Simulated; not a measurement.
EuSiPt in space group P2_13 (No. 198; Eu on 4a, Si on 4a, Pt on 4a), DFT-r²SCAN with PAW potentials, all energies at zero smearing, with the estimated change up to a 700 eV cutoff added, with one set of potentials and settings (totals compare only within such a set). Cell of 12 atoms (4 Eu, 4 Si, 4 Pt): -87837.999 eV.

| element | reference phase | E (eV/atom) |
|---|---|---|
| Eu | P6_3/mmc, 2 atoms in the cell, spin-polarised | -8780.2119 |
| Si | Fd-3m, 2 atoms in the cell | -639.0667 |
| Pt | Fm-3m, 1 atoms in the cell | -12536.7848 |

Formation energy per atom, worked out: (-87837.999 − 4×(-8780.2119) − 4×(-639.0667) − 4×(-12536.7848))/12 = -1.145 eV/atom (-111 kJ per mol of atoms), at 0 K, without zero-point energy or fitted corrections.

The workflow started from a Materials Project entry (that database holds measured and hypothetical structures alike); the Crystallography Open Database copy checked does not list it. With Si and Pt taken as one species the cell has the higher symmetry P4_332, of which this structure is an ordered variant. Whether it is the stable phase at ambient conditions was not checked. Symmetry was held in the r²SCAN relaxation; its stability against distortions is not shown here. The final state is ferromagnetic, chosen from 2 collinear starts compared on coarse meshes (ties went to the first, and starts can fall back to one state), not a proven ground state. The 4f shell is in the valence, and the state reached may lie above the lowest one. Other orbital occupations within this spin state were not tried. No Hubbard U is applied. The references are the lowest solids computed at this level: Eu is hcp and ferromagnetic here, while the real metal is bcc with a spin spiral at low temperature. Its moment here is 8.1 μB on each atom, where a half-filled 4f shell alone gives 7, so the conduction electrons are unusually strongly polarised; this state was not proven the lowest, and any error in its energy goes straight into the formation energy. Spin–orbit coupling is left out wherever it is not named.

Potentials: the later of the program's two PAW sets.
